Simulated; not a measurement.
The following input was run with an electronic-structure code.

```yaml
crystal:
  lattice:
    - [0.0, 3.828496816, 3.828496816]
    - [3.828496816, 0.0, 3.828496816]
    - [3.828496816, 3.828496816, 0.0]
  atoms:
    - { symbol: Na, position: [0.5, 0.5, 0.5] }
    - { symbol: Na, position: [0.75, 0.75, 0.75] }
    - { symbol: Sc, position: [0.0, 0.0, 0.0] }
    - { symbol: Sc, position: [0.25, 0.25, 0.25] }
basis:
  ecutwfc: 420
kpoints:
  mp_grid: { grid: [10, 10, 10] }
hamiltonian:
  xc: pbesol
scf:
  occupations: { method: gaussian, width: 0.1 }
output:
  forces: true
  stress: true
  eigenvalues: true
  populations: true
```

It can be run as
```bash
dft run input.yaml --threads 1 --pin off --backend cpu --events-out ev --progress --plain --runs-dir out  # memory cap (--max-ram) not shown
```

Level of theory: DFT PBEsol, scalar-relativistic, plane waves, PAW.

Part of what the program printed, abridged:

```
Pseudopotentials: kind: paw
Pseudopotential: Na, paw, valence charge 9, recommended cutoff 420 eV (normal)
Pseudopotential: Sc, paw, valence charge 11, recommended cutoff 420 eV (normal)
Functional definition: PBEsol
Crystal: 4 atoms, lattice volume = 112.232 Å³
Basis set: ecut = 420 eV, 2133 PW (Γ), exchange–correlation on 80×80×80 points (8 copies of the dense FFT grid, shifted against one another)
Bands: 24, of which v1, the nominal top of the filled ones, is band 20 counted from 1 (19 counted from 0)
Symmetry: 48 space group operations
Space group: Fd-3m (ITA 227), of the structure as read, at distance tolerance 4.8e-5 Å
k-points: 47 of 1000
Initial density: superposition of atomic densities (neutral atoms: chi_scale 0, normalization atom), corrected by the library's trained network
Initial wavefunctions: pseudopotential atomic-orbital guess
Functional: x = pbesol(κ = 0.804, μ = 0.12345679), c = pbesol(β = 0.046)
SCF iter   1: F=—  HF=-7172.176661 eV  |F-HF|=—  |Δ(HF+E_count)|=         —  Δρ=3.63e-3  dr2=2.14e-2  ethr=1.77e-3  ⟨swp⟩=4.1  Hψ=4167  notcnv=0
SCF iter   2: F=—  HF=-7172.172397 eV  |F-HF|=—  |Δ(HF+E_count)|=   4.26e-3  Δρ=1.30e-3  dr2=2.98e-3  ethr=5.35e-5  ⟨swp⟩=2.8  Hψ=2207  notcnv=0
SCF iter   3: F=—  HF=-7172.172113 eV  |F-HF|=—  |Δ(HF+E_count)|=   2.85e-4  Δρ=6.01e-4  dr2=6.71e-4  ethr=7.45e-6  ⟨swp⟩=2.0  Hψ=1267  notcnv=0
SCF iter   4: F=—  HF=-7172.172036 eV  |F-HF|=—  |Δ(HF+E_count)|=   7.67e-5  Δρ=1.35e-4  dr2=2.31e-5  ethr=1.68e-6  ⟨swp⟩=2.0  Hψ=1335  notcnv=0
SCF iter   5: F=—  HF=-7172.172034 eV  |F-HF|=—  |Δ(HF+E_count)|=   2.09e-6  Δρ=6.01e-5  dr2=5.30e-6  ethr=5.78e-8  ⟨swp⟩=2.0  Hψ=2085  notcnv=0
SCF iter   6: F=—  HF=-7172.172032 eV  |F-HF|=—  |Δ(HF+E_count)|=   2.03e-6  Δρ=1.87e-5  dr2=7.88e-7  ethr=1.32e-8  ⟨swp⟩=2.0  Hψ=2033  notcnv=0
SCF iter   7: F=-7172.172032 eV  HF=-7172.172032 eV  |F-HF|=1.39e-8  |Δ(HF+E_count)|=   1.60e-7  Δρ=6.46e-6  dr2=3.86e-8  ethr=2.50e-10  ⟨swp⟩=2.8  Hψ=3955  notcnv=0
SCF 1 converged in 7 iterations: F = -7172.172032 eV  dr2 = 3.86e-8
SCF converged after 7 iterations
Free energy (F): -7172.172032 eV
Harris-Foulkes:  -7172.172032 eV  (|F-HF|=1.39e-8)
Internal energy: -7172.142624 eV  (E = F + TS)
E sigma→0 (E₀):  -7172.157328 eV
Entropy (-TS):   -0.029408 eV (-7.352 meV/atom)
Fermi energy:    5.286846 eV
--- Per-component energies (eV) ---
  E_band       = -832.528683
  E_kinetic    = 757.289514
  E_local      = -4531.721511  (includes V_loc(G=0)·N_el)
  E_nonlocal   = 403.332156
  E_hartree    = 1599.706784
  E_xc         = -279.275815
  E_vxc        = -350.849111  (∫ρ·V_xc dr)
  E_paw        = -2371.136816  (= ΣΔE_a)
  E_vpaw       = -309.989735  (= ΣTr[D̂ρ^β])
  E_aug_tail   = -0.000005  (compensation charges beyond the density's cutoff)
  E_ewald      = -2750.704369
  E_core_change = 0.367438  (= ΣΔE_core)
  E_smearing   = -0.029408  (= −TS)
--- Forces (eV/Å), atoms counted from 1 ---
  atom   1  Na     0.00000000     0.00000000     0.00000000
  atom   2  Na     0.00000000     0.00000000     0.00000000
  atom   3  Sc     0.00000000     0.00000000     0.00000000
  atom   4  Sc     0.00000000     0.00000000     0.00000000
--- Stress (GPa, compression-positive) ---
       -0.296650       0.000000       0.000000
        0.000000      -0.296650       0.000000
        0.000000       0.000000      -0.296650
  P = ⅓ Tr σ = -0.2966 GPa (-2.966 kbar)
--- Band table (eV; the first three rows and the last of 47) ---
  k-point 0: bands = ["-46.2032", "-46.1963", "-44.7730", "-44.7409", "-23.5082", "-23.5082", "-23.5082", "-23.4160", "-23.4160", "-23.4160", "-18.3155", "-18.3155", "-18.3155", "-18.2818", "-18.2818", "-18.2818", "0.9068", "5.3312", "5.3312", "5.3482", "5.3482", "5.3482", "5.9520", "5.9520"]
  k-point 1: bands = ["-46.2031", "-46.1964", "-44.7725", "-44.7415", "-23.5092", "-23.5092", "-23.5079", "-23.4165", "-23.4150", "-23.4150", "-18.3159", "-18.3159", "-18.3154", "-18.2820", "-18.2814", "-18.2814", "0.9909", "5.2457", "5.2457", "5.2959", "5.4586", "5.4586", "5.8196", "5.9559"]
  k-point 2: bands = ["-46.2027", "-46.1968", "-44.7708", "-44.7432", "-23.5116", "-23.5116", "-23.5069", "-23.4178", "-23.4127", "-23.4127", "-18.3169", "-18.3169", "-18.3153", "-18.2824", "-18.2805", "-18.2805", "1.2398", "5.0359", "5.1829", "5.1829", "5.5697", "5.5697", "5.5739", "5.9955"]
  k-point 46: bands = ["-46.1997", "-46.1997", "-44.7570", "-44.7570", "-23.5268", "-23.5268", "-23.4628", "-23.4628", "-23.3980", "-23.3980", "-18.3232", "-18.3232", "-18.2989", "-18.2989", "-18.2746", "-18.2746", "3.7144", "3.7144", "4.1504", "4.1504", "5.7074", "5.7074", "5.8066", "5.8066"]
--- Löwdin populations: 4 sites ---
  site symbol q [e]
     0     Na      8.8757
     1     Na      8.8757
     2     Sc     10.9602
     3     Sc     10.9602
  spilling = 0.008205 (of n_electrons = 40.000000)
```

Self-consistency was reached.

The PBEsol single point behind this (4 atoms in its input) took 15 s (wall time) on one thread (processor not recorded). The program was a development build.
